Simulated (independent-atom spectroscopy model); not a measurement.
X-ray reflectivity of Ta / MgO

Calculated: specular X-ray reflectivity by Parratt recursion with Névot-Croce roughness and Henke factors; no beam divergence or background; θ is the grazing angle of incidence, not 2θ. Photon energy 8047.8 eV; layers from the top.

```
layer  density (g/cm³)  thickness (nm)  roughness of its top (nm)
   Ta            15.72            14.5                       0.47
  MgO             3.58       substrate                       0.49
```

(θ (°), log₁₀ R): (0.100, -0.01), (0.150, -0.02), (0.200, -0.03), (0.250, -0.04), (0.300, -0.05), (0.350, -0.07), (0.400, -0.10), (0.450, -0.15), (0.500, -0.30), (0.550, -0.84), (0.600, -1.42), (0.650, -1.11), (0.700, -1.29), (0.750, -1.92), (0.800, -2.47), (0.850, -1.94), (0.900, -1.84), (0.950, -2.06), (1.000, -2.64), (1.050, -3.26), (1.100, -2.65), (1.150, -2.45), (1.200, -2.54), (1.250, -2.91), (1.300, -3.71), (1.350, -3.52), (1.400, -3.08), (1.450, -2.99), (1.500, -3.17), (1.550, -3.64), (1.600, -4.44), (1.650, -3.88), (1.700, -3.54), (1.750, -3.52), (1.800, -3.74), (1.850, -4.27), (1.900, -4.94), (1.950, -4.30), (2.000, -4.02), (2.050, -4.03), (2.100, -4.27), (2.150, -4.84), (2.200, -5.38), (2.250, -4.76), (2.300, -4.51), (2.350, -4.54), (2.400, -4.80), (2.450, -5.38), (2.500, -5.84), (2.550, -5.25), (2.600, -5.02), (2.650, -5.05), (2.700, -5.31), (2.750, -5.90), (2.800, -6.32), (2.850, -5.76), (2.900, -5.54), (2.950, -5.57), (3.000, -5.84), (3.050, -6.41)

The reflectivity stays below one half from 0.5° on. Away from its ends the grid shows 9 minima deeper than 0.02 in log₁₀ R, and log₁₀ R is -6.4 at 3.05°.
